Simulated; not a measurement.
A structure of AlN relaxed with PBEsol (plane waves to 420 eV, PAW, scalar-relativistic); single points at other levels follow on the same geometry (PAW; HSE06 at 420 eV on a 10×10×10 k-mesh; no spin-orbit coupling). Space group Fm-3m (No. 225).

```cif
data_AlN
_chemical_formula_sum 'Al1 N1'
_space_group_name_H-M_alt 'P 1'
_space_group_IT_number 1
_cell_length_a 2.86041
_cell_length_b 2.86041
_cell_length_c 2.86041
_cell_angle_alpha 60.000
_cell_angle_beta 60.000
_cell_angle_gamma 60.000
loop_
_space_group_symop_operation_xyz
  'x, y, z'
loop_
_atom_site_label
_atom_site_type_symbol
_atom_site_fract_x
_atom_site_fract_y
_atom_site_fract_z
_atom_site_occupancy
Al1 Al 0.00000 0.00000 0.00000 1
N1 N 0.50000 0.50000 0.50000 1
```

```
level   gap (eV)      kind  conduction minimum
------  --------  --------  ------------------
PBEsol      4.55  indirect                   X
HSE06       6.02         –                   X
```

HSE06 gaps come from a coarse mesh plus a few chosen points, so they may be too large. No spin polarisation in the result.

It was reached from a disturbed copy of a P4/mmm (No. 123) cell, against which it lies -649 meV/atom.

The relaxed structure has the type that AlN is known to take under pressure; here it was relaxed at zero pressure, from a generated start.
